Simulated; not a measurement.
# How much do the gradients of MoS2 with Se replacing S depend on the method?

Cell: a supercell of MoS2 (space group P6_3/mmc) built from an entry of the Crystallography Open Database (COD), with the ions relaxed around the defect (PBE).

```xyz
36
Lattice="9.5070 0.0000 0.0000 -3.1690 5.4889 0.0000 0.0000 0.0000 12.3240" Properties=species:S:1:pos:R:3 pbc="T T T"
Mo    0.0000    1.8296    3.0746
Mo   -1.5856    4.5735    3.0715
Mo    3.1698    1.8299    3.0726
Mo    1.5855    4.5748    3.0727
Mo    6.3370    1.8301    3.0726
Mo    4.7534    4.5730    3.0728
Mo    1.5987    0.9077    9.2583
Mo    0.0015    3.6754    9.2581
Mo    4.7552    0.9176    9.2688
Mo    3.1684    3.6571    9.2645
Mo    7.9066    0.9055    9.2567
Mo    6.3375    3.6591    9.2601
Se    0.0000    1.8297    7.5343
S    -1.5847    4.5739    7.6977
S     3.1797    1.8296    7.7019
S     1.5916    4.5843    7.7024
S     6.3273    1.8298    7.6999
S     4.7469    4.5639    7.6990
S     1.5836    0.9155    1.5114
S     0.0004    3.6583    1.5115
S     4.7537    0.9150    1.5107
S     3.1691    3.6592    1.5111
S     7.9230    0.9150    1.5120
S     6.3374    3.6590    1.5106
S    -0.0014    1.8288   10.7929
S    -1.5854    4.5735   10.8236
S     3.1684    1.8298   10.8282
S     1.5856    4.5741   10.8272
S     6.3400    1.8328   10.8262
S     4.7536    4.5721   10.8237
S     1.5874    0.9129    4.6326
S     0.0000    3.6629    4.6326
S     4.7537    0.9152    4.6352
S     3.1693    3.6591    4.6355
S     7.9191    0.9129    4.6330
S     6.3376    3.6590    4.6353
```

Sites (sets of like atoms) are named by element and the number of their first atom in this list.

First run. The numbers come from a DFT calculation (PBE, plane waves and PAW, scalar-relativistic, 420 eV cutoff, Γ-centred 3×4×2 k-points, Fermi–Dirac smearing 0.01 eV).

```
site  atom  V_zz (10²¹ V/m²)     η
 Mo2     2             -7.63  0.00
 Mo4     4             -7.65  0.00
 Mo7     7             -7.33  0.06
 Mo8     8             -7.32  0.06
 Mo9     9             -7.60  0.05
Mo10    10             -7.54  0.07
Mo11    11             -7.30  0.06
Mo12    12             -7.48  0.04
  Se    13             -8.11  0.01
 S25    25             -5.46  0.01
 S29    29             -5.19  0.06
 S30    30             -5.23  0.06
 S31    31             -5.18  0.01
 S35    35             -5.19  0.01
```

Second run. The same atoms and settings, except that the functional is r2SCAN and the cutoff is 500 eV.

**Question.** What does the second run give?

**Answer.** 

| site | atom | V_zz | η | change of V_zz |
| --- | --- | --- | --- | --- |
| Mo2 | 2 | -7.72 | 0.00 | -0.09 |
| Mo4 | 4 | -7.73 | 0.00 | -0.08 |
| Mo7 | 7 | -7.43 | 0.07 | -0.10 |
| Mo8 | 8 | -7.42 | 0.07 | -0.10 |
| Mo9 | 9 | -7.70 | 0.04 | -0.10 |
| Mo10 | 10 | -7.63 | 0.07 | -0.09 |
| Mo11 | 11 | -7.39 | 0.07 | -0.09 |
| Mo12 | 12 | -7.58 | 0.04 | -0.10 |
| Se | 13 | -8.54 | 0.01 | -0.43 |
| S25 | 25 | -5.53 | 0.01 | -0.07 |
| S29 | 29 | -5.28 | 0.06 | -0.09 |
| S30 | 30 | -5.32 | 0.06 | -0.09 |
| S31 | 31 | -5.28 | 0.01 | -0.10 |
| S35 | 35 | -5.29 | 0.01 | -0.10 |

The largest change of V_zz is on Se, from -8.11 to -8.54. In per cent, |V_zz| changes by +1 on Mo, +5 on Se, +1 to +2 on S (all sites that start above 0.5). The table leaves out 16 of the 30 sites, with |V_zz| up to 7.73; their tensors move by 0.09 at most along any direction. The statements above cover all sites.

The defect repeats with the cell of 36 atoms, so it feels its images: sites between two images don't show the values beside a lone defect, and zeros or small values of η there can come from the images' arrangement. Mo and S carry a gradient in the pure host already, so the values there aren't the defect's effect alone. Without spin–orbit coupling (the program notes it for Mo) the gradients can shift by some per cent, and by up to a factor of two, as the program warns.

Cost: of two timed runs behind this (inputs of 36 atoms), the shorter took 2.5 min of wall time and the longer 4.3 min, on 4 threads of Arm Neoverse V2. Launch command: `dft run input.yaml --threads 4 --pin off --max-ram 8192MiB --backend cpu --events-out ev --progress --plain --runs-dir out`. The machines were shared with other jobs. The program was a development build.
